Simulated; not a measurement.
The relaxed structure here is a generated cell of BN: the first start was made by a random draw of sites in a space group, and the end was not matched to a known phase here, so it may be hypothetical. Known forms of BN include space group No. 186, 194, 216.

One stationary structure of BN. Level of theory: r2SCAN (plane waves to 500 eV, PAW, scalar-relativistic).

```
CELL_PARAMETERS angstrom
      4.93420     0.00000     0.00000
     -2.46710     4.27314     0.00000
      0.00000     0.00000     4.20089
ATOMIC_POSITIONS crystal
  B  0.00000 0.00000 0.81001
  B  0.00000 0.00000 0.18999
  B  0.33333 0.66667 0.00000
  B  0.66667 0.33333 0.00000
  N  0.00000 0.00000 0.50000
  N  0.50000 0.00000 0.00000
  N  0.00000 0.50000 0.00000
  N  0.50000 0.50000 0.00000
```

Find the space group and the Wyckoff positions (tolerance 0.01 Å).

Space group P6/mmm (No. 191); a = b = 4.9342 Å, c = 4.2009 Å, α = β = 90.00°, γ = 120.00°

```csv
atom,site,symmetry,x,y,z
B,2e,6mm,0.0000,0.0000,0.1900
B,2c,-6m2,0.3333,0.6667,0.0000
N,1b,6/mmm,0.0000,0.0000,0.5000
N,3f,mmm,0.0000,0.5000,0.0000
```

Give the shortest distances between elements (the closest pairs, up to four, under 3.6 Å).

B–N 1.30 Å; B–B 1.60 Å; N–N 2.47 Å.

| Item | Result |
|---|---|
| Volume per atom | 11.07 Å³ |
| Band gap | zero (metallic) |
| Density of states at the Fermi level | about 0.26 states/eV/atom (0.05 eV Fermi–Dirac broadening, 11×11×11 k-mesh) |
| Magnetic moment | net 0.22 μB/atom, ferromagnetic |

Spin state reached: ferromagnetic (net 0.22 μB/atom); other spin orders were not run from this start.

The run could not lose the symmetry of its start, so the end can be a saddle point.
